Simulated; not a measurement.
## Calculated 75As nuclear quadrupole resonance for CdGeAs2

Cell: a computed structure from the Materials Project (it need not be an observed phase), atoms as given.

Space group I-42d (No. 122); a = 5.9777, c = 11.3286 Å.

| site | Wyckoff | site symmetry | x | y | z |
| --- | --- | --- | --- | --- | --- |
| Cd | 4b | -4.. | 0.5000 | 0.0000 | 0.2500 |
| Ge | 4a | -4.. | 0.0000 | 0.0000 | 0.0000 |
| As | 8d | .2. | 0.2212 | 0.7500 | 0.1250 |

One atom of each set is listed; the run and its k-mesh use a cell of 8 atoms with edges of 7.07, 7.07, 7.07 Å.

Computed with an electronic-structure code: DFT, PBE, plane waves and PAW, scalar-relativistic, 420 eV cutoff, Γ-centred 7×7×7 k-points, Fermi–Dirac smearing 0.02 eV.

75As: I = 3/2, Q = 311.0 mb (year-2017 value). Static lattice, zero field.

(1) At which frequencies do the 75As NQR lines lie?

Answers

(1) For I = 3/2 there is one line, ν = (|C_Q|/2)(1 + η²/3)^½.

```json
{"site": "As", "atoms": "4", "V_zz (10²¹ V/m²)": "-15.80", "C_Q (MHz)": "-119", "η": "0.74", "line frequencies (MHz)": "64.6"}
```

Without spin–orbit coupling (the program notes it for Cd) the gradients can shift by some per cent, and by up to a factor of two, as the program warns. With a gap of 0.15 eV under a smearing of 0.02 eV the band edges are partly filled, so small gradients can hang on the smearing and the k-mesh.

The run took 75 s of wall time (75 s of CPU time) and 0.74 GiB at its peak, on 1 thread of Arm Neoverse V2 (aarch64; 8 cores open to the job, memory cap 3.0 GiB, no GPU), a shared host with a load of 0.6 a core.
